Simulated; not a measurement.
Method: DFT PBE, scalar-relativistic, plane waves, PAW. Settings: cutoff 420 eV, Γ-centred meshes spaced at most about 0.3 Å⁻¹, and about 0.25 Å⁻¹ or finer for metals (2π included), Gaussian smearing. No spin polarisation.

These are static total energies at zero pressure.

Two relaxed structures of Si3Ni:

A.

```cif
data_structure
_symmetry_space_group_name_H-M 'P6_3/mmc'
_symmetry_Int_Tables_number 194
_cell_length_a 4.1834
_cell_length_b 4.1834
_cell_length_c 7.3865
_cell_angle_alpha 90.000
_cell_angle_beta 90.000
_cell_angle_gamma 120.000
_cell_volume 111.95
loop_
_atom_site_label
_atom_site_type_symbol
_atom_site_symmetry_multiplicity
_atom_site_Wyckoff_symbol
_atom_site_fract_x
_atom_site_fract_y
_atom_site_fract_z
_atom_site_occupancy
Si1 Si 2 b 0.00000 0.00000 0.25000 1
Si2 Si 4 f 0.33333 0.66667 0.57638 1
Ni1 Ni 2 c 0.33333 0.66667 0.25000 1
```

B.

```cif
data_structure
_symmetry_space_group_name_H-M 'I4/mmm'
_symmetry_Int_Tables_number 139
_cell_length_a 3.8360
_cell_length_b 3.8360
_cell_length_c 7.0464
_cell_angle_alpha 90.000
_cell_angle_beta 90.000
_cell_angle_gamma 90.000
_cell_volume 103.69
loop_
_atom_site_label
_atom_site_type_symbol
_atom_site_symmetry_multiplicity
_atom_site_Wyckoff_symbol
_atom_site_fract_x
_atom_site_fract_y
_atom_site_fract_z
_atom_site_occupancy
Si1 Si 2 b 0.50000 0.50000 0.00000 1
Si2 Si 4 d 0.50000 0.00000 0.25000 1
Ni1 Ni 2 a 0.00000 0.00000 0.00000 1
```

Question: Which is lower in energy, and by how much?

Answer: B is lower, by 20 meV/atom. A has the Na3As type, space group P6_3/mmc (No. 194), 14.0 Å³/atom and no gap on its mesh; B has the TiAl3 (D0_22) type, space group I4/mmm (No. 139), 13.0 Å³/atom and no gap. Counting Si atoms around Ni (those within 1.25 times the shortest such distance or 1.15 times the sum of covalent radii, 1.27 where that leaves under three; a plus sign parts nearer from farther groups), A has Ni 5+6 and B has Ni 12. The denser one is the lower, and pressure would at first widen the difference. Even the lower one lies +0.20 eV/atom against the reference forms of the elements (uncorrected), so neither is stable at this level. Both come from invented guesses.

For metals, differences of a few meV/atom aren't resolved. A magnetic state wasn't ruled out in cells without spin, among them P6_3/mmc, I4/mmm. Cells relaxed within their symmetry can be saddle points.
